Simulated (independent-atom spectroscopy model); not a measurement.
## Microprobe k-ratios of TiMo

Material: TiMo, density 7.47 g/cm³ (from a DFT-relaxed cell). Simulated microprobe data: single-scattering Monte Carlo (8000 tracks, Dirac elastic cross sections, Joy-Luo stopping), k-ratios against notional pure-element standards, absorption on the way out, no fluorescence or Coster-Kronig feeding. H to Be give no line.

Input settings:

```yaml
task: "epma"
elements: ["Ti", "Mo"]
counts: [1, 1]
density: 7.47   # g/cm^3
beam_energy: 25.0   # keV
take_off_angle: 52.5   # deg
```

Beam 25 keV at normal incidence, take-off angle 52.5°.

| line | mass share (%) | k-ratio | k / mass fraction | escaping fraction | mean depth (nm) |
| --- | --- | --- | --- | --- | --- |
| Ti Kα | 33.3 | 0.291 | 0.87 | 0.79 | 510 |
| Mo Lα | 66.7 | 0.642 | 0.96 | 0.72 | 550 |

Run: 1.2 s of CPU time on 1 thread of Intel(R) Xeon(R) Processor @ 2.60GHz (shared host), peak memory 0.87 GiB. The time includes the standards where they had not yet been cached.
